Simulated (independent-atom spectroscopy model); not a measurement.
**Microprobe k-ratios of Cs₂NaLaCl₆**

Material: Cs₂NaLaCl₆, density 3.062 g/cm³ (from a DFT-relaxed cell). Simulated microprobe data: single-scattering Monte Carlo (8000 tracks, Dirac elastic cross sections, Joy-Luo stopping), k-ratios against notional pure-element standards, absorption on the way out, no fluorescence or Coster-Kronig feeding. H to Be give no line.

Beam 15 keV at normal incidence, take-off angle 40°.

```
 line  mass share (%)  k-ratio  k / mass fraction  escaping fraction  mean depth (nm)
Cs Lα            41.5    0.365               0.88               0.91              490
Na Kα             3.6   0.0144               0.40               0.28              610
La Lα            21.7    0.191               0.88               0.93              480
Cl Kα            33.2    0.324               0.98               0.81              550
```

Run: 0.77 s of CPU time on 1 thread of Intel(R) Xeon(R) Processor @ 2.60GHz (shared host), peak memory 0.87 GiB. The time includes the standards where they had not yet been cached.
